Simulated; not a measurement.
# Profile along the Ru–O line in SrRuO3 (space group I4/mcm)

SrRuO$_{3}$ (space group I4/mcm)

```xyz
10
Lattice="-2.7410 2.7410 3.9515 2.7410 -2.7410 3.9515 2.7410 2.7410 -3.9515" Properties=species:S:1:pos:R:3 pbc="T T T"
Sr     0.0000     2.7410     1.9757
Sr     2.7410     0.0000     1.9757
Ru     0.0000     0.0000     0.0000
Ru     0.0000     0.0000     3.9515
O      1.6293    -1.1117     3.9515
O      1.1117     3.8527     0.0000
O      1.1117     1.6293     3.9515
O      1.6293     1.1117     0.0000
O      0.0000     0.0000     1.9757
O      0.0000     0.0000     5.9272
```

Fields along a shortest Ru–O line of a (001) plane (1.97 Å), from Ru to O, interpolated on the slice's grid (step about 0.2 Å). All values below come from PBEsol (plane waves to 420 eV, PAW, scalar-relativistic). k mesh 12×12×12. Inside the PAW spheres the values are not all-electron values, and peaks at nuclei hang on which shells count as valence. Relaxed SrRuO3 ends ferromagnetic. SrRuO3 is run spin-polarised and with no Hubbard U. SrRuO3 was relaxed with its symmetry unable to fall. This structure of SrRuO3 comes from the Materials Project and wasn't matched to a measured cell, so whether it has been observed is unchecked; the measured ambient cells at hand have space group No. 62. The magnetic order is the one the run started from; other orders were not tried.

```csv
distance from Ru (Å),valence electron density (e/Å³),"spin density, up minus down (e/Å³)",electron localisation function,ELF of the up spins,ELF of the down spins
0.00,10.06,0.71,x,x,x
0.10,10.04,0.68,x,x,x
0.20,9.76,0.58,x,x,x
0.30,8.94,0.42,x,x,x
0.39,7.55,0.26,x,x,x
0.49,5.86,0.14,0.59,0.53,0.65
0.59,4.16,0.07,0.53,0.47,0.60
0.69,2.70,0.04,0.41,0.36,0.47
0.79,1.68,0.04,0.27,0.24,0.31
0.89,1.10,0.03,0.17,0.16,0.19
0.98,0.87,0.02,0.19,0.18,0.19
1.08,0.86,0.01,0.32,0.31,0.33
1.18,1.05,0.01,0.53,0.52,0.55
1.28,1.43,0.00,0.71,0.70,0.72
1.38,2.08,0.00,0.78,0.78,0.79
1.48,3.05,0.00,0.77,0.75,0.78
1.58,4.27,0.00,x,x,x
1.67,5.55,0.02,x,x,x
1.77,6.64,0.10,x,x,x
1.87,7.37,0.18,x,x,x
1.97,7.57,0.22,x,x,x
```

x: too close to a nucleus for the ELF to mean much.

Density on the Ru–O line (1.97 Å) at its density minimum, 1.0 Å from Ru: 0.84 e/Å³. ELF at that point: 0.2.
